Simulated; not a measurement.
A starting guess for Ga$_{4}$P$_{3}$N:

```
CELL_PARAMETERS angstrom
      5.20792     0.00000     0.00000
      0.00000     5.20792     0.00000
      0.00000     0.00000     5.20792
ATOMIC_POSITIONS crystal
  Ga 0.77428 0.77428 0.77428
  Ga 0.77428 0.22572 0.22572
  Ga 0.22572 0.77428 0.22572
  Ga 0.22572 0.22572 0.77428
  N  0.00000 0.00000 0.00000
  P  0.00000 0.50000 0.50000
  P  0.50000 0.00000 0.50000
  P  0.50000 0.50000 0.00000
```

Problem. What pressure and largest force component does DFT-PBE with PAW potentials find here?

Solution. 3.4 GPa and 0.18 eV/Å.

Problem. Cell and atoms are relaxed under the start's symmetry. What changes?

Solution. The volume grows by 3.6 % and the energy changes by -8 meV/atom; space group P-43m. Structure at the end of this first relaxation, on a coarse k-mesh:
```
CELL_PARAMETERS angstrom
      5.26954     0.00000     0.00000
      0.00000     5.26954     0.00000
      0.00000     0.00000     5.26954
ATOMIC_POSITIONS crystal
  Ga 0.77193 0.77193 0.77193
  Ga 0.77193 0.22807 0.22807
  Ga 0.22807 0.77193 0.22807
  Ga 0.22807 0.22807 0.77193
  N  0.00000 0.00000 0.00000
  P  0.00000 0.50000 0.50000
  P  0.50000 0.00000 0.50000
  P  0.50000 0.50000 0.00000
```

The start of the workflow was typed in or built on a structure type; neither database checked (COD, Materials Project) lists it. Whether it is the stable phase at ambient conditions was not checked. The PBE relaxation kept the symmetry of its start; its stability against distortions is not shown here.

Potentials: the earlier of the program's two PAW sets.
